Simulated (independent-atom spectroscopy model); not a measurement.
Simulated: angle-resolved photoelectron peak ratio of a uniform film on a substrate, with effective attenuation lengths from TPP-2M inelastic mean free paths (nominal band gaps) corrected for elastic scattering by the single-scattering albedo, Dirac-Hartree-Slater cross sections, magic-angle geometry in the dipole approximation. Angles are from the surface normal. Film Sn (6.51 g/cm³) on SrTiO₃ (5.12 g/cm³), photon energy 1486.7 eV, peaks Sn 3d5/2 (film) and O 1s (substrate).

Attenuation lengths: 1.87 nm for the film peak in the film, 1.79 nm for the substrate peak in the film and 1.58 nm in the substrate.

**Question.** The model is R = R∞·[1 − exp(−d/(L_f cos θ))]/exp(−d/(L_s cos θ)), with L_f and L_s the lengths of the film and substrate peaks in the film, and R∞ = 3.849 the ratio of the two bulk signals. How thick is the film?

```tsv
emission angle (°)	film/substrate ratio
0	1.25
10	1.27
20	1.34
30	1.48
40	1.71
45	1.89
50	2.13
55	2.46
```

**Answer.** d = 0.52 nm. At normal emission 1 − exp(−d/L_f) = 0.243 and exp(−d/L_s) = 0.748, which gives R ≈ 1.25.
